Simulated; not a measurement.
Si:
```cif
data_Si8
_chemical_formula_sum 'Si8'
_space_group_name_H-M_alt 'P 1'
_space_group_IT_number 1
_cell_length_a 5.71842
_cell_length_b 5.71842
_cell_length_c 5.71842
_cell_angle_alpha 109.471
_cell_angle_beta 109.471
_cell_angle_gamma 109.471
loop_
_space_group_symop_operation_xyz
  'x, y, z'
loop_
_atom_site_label
_atom_site_type_symbol
_atom_site_fract_x
_atom_site_fract_y
_atom_site_fract_z
_atom_site_occupancy
Si1 Si 0.20430 0.20430 0.20430 1
Si2 Si 0.50000 0.00000 0.29570 1
Si3 Si 0.29570 0.50000 0.00000 1
Si4 Si 0.00000 0.29570 0.50000 1
Si5 Si 0.79570 0.79570 0.79570 1
Si6 Si 0.50000 0.00000 0.70430 1
Si7 Si 0.70430 0.50000 0.00000 1
Si8 Si 0.00000 0.70430 0.50000 1
```

Relaxed with PBEsol.

Decompose the optical modes at the zone centre into irreducible representations, and say which are infrared and Raman allowed.

Point group m-3: Γ_opt = Ag + Au + Eg + Eu + 3Tg + 2Tu. Infrared: Tu. Raman: Ag, Eg, Tg.

Assign frequencies (DFPT, plane-wave PAW PBEsol).

Tg 149, Tu 150, Au 152, Tg 369, Ag 377, Tu 399, Tg 413, Eu 455, Eg 456 cm⁻¹.

Space group Ia-3. The workflow started from an entry of the Crystallography Open Database (COD), which files this formula under 3 space groups. It is not the phase usual at ambient conditions (space group No. 227). Symmetry was held in the PBEsol relaxation; whether a distortion lowers the energy is not shown. As this level gives no gap, phonon frequencies hold no LO–TO term and depend on the k-mesh and smearing (Fermi–Dirac, 0.1 eV here).

Potentials: the earlier of the program's two PAW sets. The files were generated under PBE; for other functionals the program regenerates the frozen cores, and for LDA and PBEsol the local potential too.
